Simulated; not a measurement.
## ¹¹⁹Sn Mössbauer parameters in MgSnP₂O₇

Cell: a computed structure from the Materials Project (it need not be an observed phase).

Space group P-1 (No. 2); a = 6.3334, b = 6.7569, c = 6.9895 Å, α = 86.90°, β = 85.43°, γ = 68.22°.

| site | Wyckoff | site symmetry | x | y | z |
| --- | --- | --- | --- | --- | --- |
| Mg | 2i | 1 | 0.3553 | 0.6778 | 0.6600 |
| Sn | 2i | 1 | 0.2571 | 0.1272 | 0.1441 |
| P5 | 2i | 1 | 0.1920 | 0.6624 | 0.1365 |
| P7 | 2i | 1 | 0.2250 | 0.2301 | 0.6015 |
| O9 | 2i | 1 | 0.1505 | 0.7228 | 0.9219 |
| O11 | 2i | 1 | 0.2260 | 0.8305 | 0.2534 |
| O13 | 2i | 1 | 0.3742 | 0.4429 | 0.1683 |
| O15 | 2i | 1 | 0.6300 | 0.6296 | 0.4335 |
| O17 | 2i | 1 | 0.0838 | 0.2344 | 0.4292 |
| O19 | 2i | 1 | 0.0480 | 0.3524 | 0.7767 |
| O20 | 2i | 1 | 0.6475 | 0.0008 | 0.3282 |

One atom of each set is listed.

All values are calculated (DFT, r2SCAN, plane waves and PAW, scalar-relativistic, 500 eV cutoff, Γ-centred 4×4×3 k-points, Fermi–Dirac smearing 0.02 eV), not measured.

Isomer shifts (against SnO₂) follow from the electron density at the nucleus, δ = α(ρ − ρ₀), with α = 0.093 mm s⁻¹ a₀³ and ρ₀ = 183072.84 a₀⁻³ from a line fitted to 8 measured compounds at this level of theory (rms miss 0.14 mm/s). ΔE_Q = ½eQV_zz(1 + η²/3)^½ with Q = -0.132 b for the 23.9 keV state.

(1) Give the isomer shift and quadrupole splitting of each Sn site.

## Answers

(1) 

```json
{"site": "Sn", "atoms": "2", "first shell": "5 O at 2.18–2.71 Å; also 1 O at 3.05 Å", "ρ − ρ₀ (a₀⁻³)": "41.1", "δ (mm/s)": "3.81", "ΔE_Q (mm/s)": "1.58", "η": "0.86"}
```

The shift of Sn is typical of Sn(II), and the large splitting points to a stereochemically active lone pair.

At this cell the r2SCAN pressure is -5 GPa, so with r2SCAN the cell would shrink if it were relaxed. The entry's cell may itself be off. The largest force is 0.6 eV/Å, so the atoms aren't at the calculated equilibrium and relaxing them would move these values. Without spin–orbit coupling (the program notes it for Sn) the gradients can shift by some per cent, and by up to a factor of two, as the program warns. With these PAW files V_zz is typically within 2 to 3 % of all-electron values, but misses above 10 % occur on Sn. Shifts outside the range of the fitted compounds (-0.5 to 3.2 mm/s for Sn) are extrapolations.

The run behind this (22 atoms in its input) took 3.3 min on one thread of Arm Neoverse V1. The command was `dft run input.yaml --threads 1 --pin off --max-ram 2560MiB --backend cpu --events-out ev --progress --plain --runs-dir out`. The host was shared, and the program was a development build.
